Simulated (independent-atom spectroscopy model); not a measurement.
Calculated thin-foil intensities (RBEB ionisation, xraylib yields and rates) for an ideal detector. Only a fixed set of main lines is modelled (Kα, Kβ; from Sc Lℓ, Lη, Lα, Lβ1-4,6,15, Lγ1-3; from Gd Mα and Mβ, which are rough), and Siegbahn partners within 80 eV are merged at their weighted mean. Lines under 0.5 % are left out. Conditions: 300 keV beam, spectrum up to 40 keV.

Question: Every element of the compound shows at least one peak. Which elements are present, and in what ratio?

| energy (keV) | relative intensity |
| --- | --- |
| 1.686 | 0.73 |
| 1.922 | 18.5 |
| 1.996 | 7.9 |
| 2.068 | 1.2 |
| 2.195 | 28.3 |
| 2.281 | 15.1 |
| 3.485 | 3.8 |
| 3.780 | 1.3 |
| 3.795 | 1.3 |
| 3.936 | 100.0 |
| 4.221 | 45.1 |
| 4.285 | 33.7 |
| 4.292 | 18.6 |
| 4.371 | 0.81 |
| 4.508 | 14.0 |
| 4.620 | 15.1 |
| 4.690 | 6.0 |
| 4.803 | 6.4 |
| 4.935 | 5.1 |
| 5.065 | 4.0 |
| 5.281 | 2.3 |
| 5.549 | 1.3 |
| 8.722 | 0.99 |
| 9.899 | 2.0 |
| 9.989 | 17.5 |
| 11.561 | 0.90 |
| 11.824 | 6.9 |
| 11.923 | 3.7 |
| 11.992 | 1.0 |
| 13.830 | 1.4 |
| 14.933 | 11.2 |
| 16.734 | 1.8 |
| 28.317 | 10.3 |
| 28.612 | 19.1 |
| 30.625 | 3.0 |
| 30.973 | 5.6 |
| 32.276 | 5.5 |
| 33.047 | 1.1 |
| 34.964 | 1.6 |

In this model the signal per atom, relative to the largest, is 0.653 for the peak at 1.922, 1.00 for the peak at 2.195, 0.589 for the peak at 3.936, 0.596 for the peak at 4.285.

Answer: Cs₂YHgI₆. Assignments: 1.686 Y Lℓ, 1.922 Y Lα1,2, 1.996 Y Lβ1, 2.068 Y Lβ3,4, 2.195 Hg Mα1,2, 2.281 Hg Mβ, 3.485 I Lℓ, 3.780 I Lη, 3.795 Cs Lℓ, 3.936 I Lα1,2, 4.221 I Lβ1, 4.285 Cs Lα1,2, 4.292 I Lβ3,4, 4.371 I Lβ6, 4.508 I Lβ2,15, 4.620 Cs Lβ1, 4.690 Cs Lβ3,4, 4.803 I Lγ1, 4.935 Cs Lβ2,15, 5.065 I Lγ2,3, 5.281 Cs Lγ1, 5.549 Cs Lγ2,3, 8.722 Hg Lℓ, 9.899 Hg Lα2, 9.989 Hg Lα1, 11.561 Hg Lβ4, 11.824 Hg Lβ1, 11.923 Hg Lβ2,15, 11.992 Hg Lβ3, 13.830 Hg Lγ1, 14.933 Y Kα1,2, 16.734 Y Kβ1,3, 28.317 I Kα2, 28.612 I Kα1, 30.625 Cs Kα2, 30.973 Cs Kα1, 32.276 I Kβ1,3, 33.047 I Kβ2, 34.964 Cs Kβ1,3. Intensity over signal per atom gives Y 18.5/0.653 ≈ 28, Hg 28.3/1.00 ≈ 28, I 100.0/0.589 ≈ 170, Cs 33.7/0.596 ≈ 57, in the ratio 1 : 1 : 6 : 2.
